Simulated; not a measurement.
One crystal and one scan (scan of one atom of the cell) at two levels, PBE (plane waves to 420 eV, PAW, scalar-relativistic) and r2SCAN (plane waves to 500 eV, PAW, scalar-relativistic), each from its own relaxed cell and on its own mesh. The cell shown is that of PBE.

Relaxed MgSe (rock salt):

```
CELL_PARAMETERS angstrom
      0.00000     2.75420     2.75420
      2.75420     0.00000     2.75420
      2.75420     2.75420     0.00000
ATOMIC_POSITIONS crystal
  Se 0.00000 0.00000 0.00000
  Mg 0.50000 0.50000 0.50000
```

In this cell atom 1 (Se, nearest neighbour Mg at 2.754 Å; its periodic images, 3.9 Å or more away, move with it) is moved by s along Cartesian z, unit vector (0.000, 0.000, 1.000); all other atoms and the cell stay fixed.

The energy includes the smearing's −TS. MgSe was relaxed with its symmetry unable to fall. Both scans cover s from -0.550 to 0.550 Å.

ΔE (meV/cell), each from the undisplaced structure of its own level:

```csv
s (Å),PBE,r2SCAN
-0.550,628,688
-0.440,325,withheld
-0.330,150,167
-0.220,57,63
-0.110,13,14
0.000,0,0
0.110,13,14
0.220,57,63
0.330,150,167
0.440,325,withheld
0.550,628,688
```

Question: Estimate the r2SCAN value at -0.440 from the PBE value there and the ratio of the two levels in the two nearest given rows on that side of the minimum.

Answer: At -0.330 and -0.550 the ratio r2SCAN/PBE averages 1.104, which gives 1.104 × 325 = 359 meV/cell. The calculation gives 358 meV/cell, +10.2 % against PBE.

(For displaced atoms, the force is minus the slope of the energy, and its curvature is a force constant, which sets phonon frequencies.)
